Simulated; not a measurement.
Relaxed-ion elastic tensor of ZnPt (L1₀ or tetragonal B2, P4/mmm) in GPa (Voigt order), PBE (plane waves, PAW); density 14.82 g/cm³, 14.59 Å³ per atom.

|  | 1 | 2 | 3 | 4 | 5 | 6 |
|---|---|---|---|---|---|---|
| 1 | 292 | 94.4 | 148 | 0.0 | 0.0 | 0.0 |
| 2 | 94.4 | 292 | 148 | 0.0 | 0.0 | 0.0 |
| 3 | 148 | 148 | 211 | 0.0 | 0.0 | 0.0 |
| 4 | 0.0 | 0.0 | 0.0 | 76.3 | 0.0 | 0.0 |
| 5 | 0.0 | 0.0 | 0.0 | 0.0 | 76.3 | 0.0 |
| 6 | 0.0 | 0.0 | 0.0 | 0.0 | 0.0 | 53.7 |

Task: Is the crystal mechanically stable?

Result: Yes: the smallest eigenvalue of C is 53.7 GPa.

Task: Work out the Voigt, Reuss and Hill averages.

Result: K_V = 175, K_R = 174, K_H = 175; G_V = 68.2, G_R = 60.3, G_H = 64.3 GPa.

Task: Give Young's modulus, Poisson's ratio, Pugh's ratio and the universal anisotropy index.

Result: E = 9KG/(3K + G) = 172 GPa; ν = 0.34; K/G = 2.72 (ductile by the Pugh limit of 1.75); A_U = 5G_V/G_R + K_V/K_R − 6 = 0.66.

Task: Estimate the sound speeds and the Debye temperature.

Result: v_l = √((K + 4G/3)/ρ) = 4190 m/s, v_t = √(G/ρ) = 2080 m/s, mean 2340 m/s; Θ = (h/k)(3n/4πV)^(1/3) v_m = 285 K.

Task: How much does each axis shrink under pressure?

Result: Linear compressibilities β_i = Σ_j S_ij (j = 1 to 3): x 1.7, y 1.7, z 2.4 per TPa.

The workflow started from a Materials Project entry (that database holds measured and hypothetical structures alike); the Crystallography Open Database files this formula in space group No. 123, but the cells were not matched. Whether it is the stable phase at ambient conditions was not checked. Symmetry was held in the PBE relaxation; of distortions, only those at the zone centre were tested. No spin polarisation was allowed. As this level gives no gap, shear constants depend on the k-mesh and smearing (Fermi–Dirac, 0.1 eV here). Scalar-relativistic: spin–orbit coupling is off unless named, which matters more the heavier the elements.

Potentials: the later of the program's two PAW sets.
